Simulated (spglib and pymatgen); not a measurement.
Space group Pnnm (No. 58); a = 5.1101 Å, b = 5.9002 Å, c = 2.8975 Å, α = β = γ = 90.00°

```tsv
atom	site	symmetry	x	y	z
P	4g	..m	0.1623	0.3738	0.0000
Ru	2a	..2/m	0.0000	0.0000	0.0000
```

Question: List the spots of the zero-order Laue zone for the beam along [211].

Answer: one of each Friedel pair, out to 1.00 1/Å (kinematic intensities, thin crystal, no double diffraction; above 0.5 % of the strongest):

| hkl | g (1/Å) | d (Å) | I (%) |
|---|---|---|---|
| 0 1 -1 | 0.384 | 2.601 | 8.3 |
| 1 -2 0 | 0.391 | 2.555 | 100 |
| 1 -1 -1 | 0.431 | 2.318 | 41 |
| 1 -3 1 | 0.645 | 1.551 | 14 |
| 2 -3 -1 | 0.729 | 1.373 | 21 |
| 0 2 -2 | 0.769 | 1.300 | 34 |
| 2 -4 0 | 0.783 | 1.277 | 62 |
| 2 -2 -2 | 0.863 | 1.159 | 26 |
| 2 -5 1 | 0.995 | 1.005 | 10 |

Structure: Materials Project mp-1413, relaxed with DFT. (spglib and pymatgen; tolerance 0.01 Å.)
